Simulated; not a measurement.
HgI2:
```
CELL_PARAMETERS angstrom
      2.70383    -3.78628     0.00000
      2.70383     3.78628     0.00000
      0.00000     0.00000    14.47044
ATOMIC_POSITIONS crystal
  Hg 0.34984 0.65016 0.99926
  Hg 0.65016 0.34984 0.49926
  I  0.39881 0.60119 0.37251
  I  0.60119 0.39881 0.87251
  I  0.90401 0.09599 0.62494
  I  0.09599 0.90401 0.12494
```

Relaxed with PBE. Special points in fractions of this cell's reciprocal vectors: Γ (0.000, 0.000, 0.000); Y (-0.500, 0.500, 0.000); C0 (-0.377, 0.623, 0.000); Σ0 (0.377, 0.377, 0.000); Z (0.000, 0.000, 0.500); A0 (0.377, 0.377, 0.500); E0 (-0.377, 0.623, 0.500); T (-0.500, 0.500, 0.500); S (0.000, 0.500, 0.000); R (0.000, 0.500, 0.500).

**Question.** List the band energies nearest the valence-band maximum at these points for plane-wave PAW PBE.

**Answer.** In eV from the valence-band maximum; about four levels below and three above (degenerate sets whole), none deeper than 8.9 eV; points with the same levels are listed once.

| k | below | above |
|---|---|---|
| Γ | -0.11 -0.10 -0.02 -0.01 | 2.40 3.14 4.37 |
| Y | -0.45 -0.22 -0.21 -0.17 | 2.52 2.61 4.83 |
| C0 | -0.39 -0.36 -0.34 -0.05 | 2.67 2.77 5.36 |
| Z | -0.11 -0.11 0.00 0.00 | 2.77 2.77 4.43 4.43 |
| A0 | -0.40 -0.40 -0.17 -0.17 | 2.72 2.72 5.31 5.31 |
| T | -0.30 -0.30 -0.26 -0.26 | 2.60 2.60 4.92 4.92 |
| S | -0.14 -0.13 -0.08 -0.06 | 2.60 2.85 4.61 |
| R | -0.19 -0.19 -0.07 -0.07 | 2.76 2.76 4.66 4.66 |

Space group Cmc2_1. The first step of the workflow began from a Materials Project structure, measured or hypothetical; the Crystallography Open Database files this formula in space group No. 36, but the cells were not matched. Its standing as an ambient phase is unchecked. The cell was relaxed with PBE under the symmetry of its start; whether a distortion lowers the energy is not shown. The volume lies over 15 % above that of the usual cell of this phase: another minimum, or an error of the functional. A crystal of weakly bound molecules computed without a dispersion correction: the cell and the soft elastic constants depend strongly on that. Spin–orbit coupling is left out wherever it is not named.

Potentials: the later of the program's two PAW sets.
